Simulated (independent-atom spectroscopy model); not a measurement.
Simulated for a thin foil from relativistic binary-encounter-Bethe cross sections with tabulated yields, Coster-Kronig feeding and branching; no absorption or detector response. Only a fixed set of main lines is modelled (Kα, Kβ; from Sc Lℓ, Lη, Lα, Lβ1-4,6,15, Lγ1-3; from Gd Mα and Mβ, which are rough), and Siegbahn partners within 80 eV are merged at their weighted mean. Lines under 0.5 % are left out. Conditions: 200 keV beam, spectrum up to 20 keV.

Problem. Which composition gives this spectrum?

| energy (keV) | relative intensity |
| --- | --- |
| 1.686 | 2.1 |
| 1.762 | 0.77 |
| 1.922 | 52.9 |
| 1.996 | 22.6 |
| 2.068 | 3.4 |
| 3.045 | 3.7 |
| 3.272 | 1.2 |
| 3.443 | 100.0 |
| 3.663 | 42.3 |
| 3.734 | 17.7 |
| 3.792 | 0.76 |
| 3.905 | 11.8 |
| 4.132 | 5.1 |
| 4.376 | 3.5 |
| 14.933 | 29.5 |
| 16.734 | 4.7 |
| 17.013 | 0.65 |

In this model the signal per atom, relative to the largest, is 1.00 for the peak at 1.922, 0.944 for the peak at 3.443.

A. YSn₃
B. YSn₂
C. Y₅Sn₃
D. Y₂Sn

Solution. B. Assignments: 1.686 Y Lℓ, 1.762 Y Lη, 1.922 Y Lα1,2, 1.996 Y Lβ1, 2.068 Y Lβ3,4, 3.045 Sn Lℓ, 3.272 Sn Lη, 3.443 Sn Lα1,2, 3.663 Sn Lβ1, 3.734 Sn Lβ3,4, 3.792 Sn Lβ6, 3.905 Sn Lβ2,15, 4.132 Sn Lγ1, 4.376 Sn Lγ2,3, 14.933 Y Kα1,2, 16.734 Y Kβ1,3, 17.013 Y Kβ2. Intensity over signal per atom gives Y 52.9/1.00 ≈ 53, Sn 100.0/0.944 ≈ 110, in the ratio 1 : 2.
